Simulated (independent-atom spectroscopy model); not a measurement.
**SnPbSe₂: neutron scattering length density**

Material: SnPbSe₂, density 7.074 g/cm³ (from a DFT-relaxed cell). Computed from tabulated neutron scattering lengths and cross sections; absorption goes as the wavelength, and magnetic scattering is left out.

Wavelength 10 Å.

| Property | Result |
| --- | --- |
| Scattering length density | 2.78 × 10⁻⁶ Å⁻² |
| Critical q | 0.0118 Å⁻¹ |
| Absorption coefficient | 1.18 cm⁻¹ |
| Incoherent coefficient | 0.00586 cm⁻¹ |
| N × coherent cross section (no crystal structure) | 0.281 cm⁻¹ |
| 1/e length, absorption and incoherent | 8.40 mm |
| X-ray scattering length density at Cu Kα (rₑNΣf₁, Henke) | 48.3 × 10⁻⁶ Å⁻² |
